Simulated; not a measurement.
Electric field gradients in SnO

The cell is a refined structure from the COD whose atoms were relaxed with PBE, the cell held.

```xyz
4
Lattice="3.7986 0.0000 0.0000 0.0000 3.7986 0.0000 0.0000 0.0000 4.8408" Properties=species:S:1:pos:R:3 pbc="T T T"
Sn    1.8993    0.0000    1.1728
Sn    0.0000    1.8993    3.6680
O     0.0000    0.0000    0.0000
O     1.8993    1.8993    0.0000
```

Atoms are numbered from 1 in the order listed; like atoms form one site, named after its first atom.

Computed with an electronic-structure code: DFT, r2SCAN, plane waves and PAW, scalar-relativistic, 500 eV cutoff, Γ-centred 12×12×10 k-points, Fermi–Dirac smearing 0.05 eV.

C_Q = eQV_zz/h, which is 24.18 MHz for Q = 1 b and V_zz = 10²¹ V/m²; η = (V_xx − V_yy)/V_zz.

17O: I = 5/2, Q = -25.58 mb. Quadrupole moments are those of Pyykkö's year-2017 table.

```tsv
site	atoms (order as listed)	first shell	V_zz (10²¹ V/m²)	η	C_Q (MHz)
Sn	1, 2	4 O at 2.23 Å	-19.12	0.00	–
O	3, 4	4 Sn at 2.23 Å	0.73	0.00	-0.449
```

An axis of threefold or higher order runs through Sn and O, so V_zz lies along it and η is zero.

Sn has no stable isotope with a ground-state quadrupole moment in the table, so no C_Q is given.

The largest force is 0.5 eV/Å, so the atoms aren't at the calculated equilibrium and relaxing them would move these values. The run finds no gap above 0.1 eV (a metal, or nearly one), so the gradients can move by 10 % or more with the k-mesh. Without spin–orbit coupling (the program notes it for Sn) the gradients can shift by some per cent, and by up to a factor of two, as the program warns. With these PAW files V_zz is typically within 2 to 3 % of all-electron values, but misses above 10 % occur on Sn. Semilocal functionals make gaps too small and can close them, so the real compound need not be a metal.

Hardware: 1 thread of Intel Xeon 6975P-C (Granite Rapids) (x86_64; 16 cores open to the job, memory cap 3.0 GiB, no GPU), a shared host with a load of 0.6 a core. Wall time 20 s, CPU time 20 s, peak memory 0.73 GiB.
